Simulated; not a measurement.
**Formation energy of antiAuCu3-structured Ra₃Ge**

The computed numbers are results of PBE, scalar-relativistic (no spin polarisation) in a plane-wave PAW code at 600 eV, Γ-centred 6×6×6 mesh, 0.05 eV Gaussian smearing; PAW files: the program's generated set soft_2.

This is a trial structure made by placing the elements on a prototype's sites, so it needn't be the stable form.

Symmetry: Pm-3m, No. 221, cubic system. The conventional cell has a = 5.694 Å, b = 5.694 Å, c = 5.694 Å, α = 90.00°, β = 90.00°, γ = 90.00°. Ra (site symmetry 4/mmm) has 8 Ra at 4.03 Å and 4 Ge at 4.03 Å as nearest neighbours. Around Ge (site symmetry m-3m) lie 12 Ra at 4.03 Å. (Shells end 15 % past the nearest neighbour.)

The elements were computed in their standard states with the same datasets, cutoff and functional (metals past bismuth relaxed, though not below 94.5 % of their measured volumes, the rest of the way estimated from pressure and bulk modulus). Absolute energies hang on the potentials; compare differences alone.

Energy of the relaxed cell (4 atoms, smearing extrapolated to zero): -50369.531 eV. Elements, in eV/atom: Ra -15358.192, Ge -4294.985.

Question: What is the formation energy?

Answer: [-50369.531 − (3 × -15358.192 + 1 × -4294.985)] / 4 = 0.01 eV/atom, or 1 kJ per mole of atoms.

The value is for 0 K, without zero-point energy. A positive value means that this structure is unstable even against the elements at this level.

Scalar-relativistic only: spin–orbit splittings of the heavy atoms' levels are missing.

Time and hardware: 8 of the runs behind this (PBE single point; inputs of 4 atoms) took 14 to 79 s of wall time each (median 17 s), on 2 threads (processor not recorded). The program was a development build.
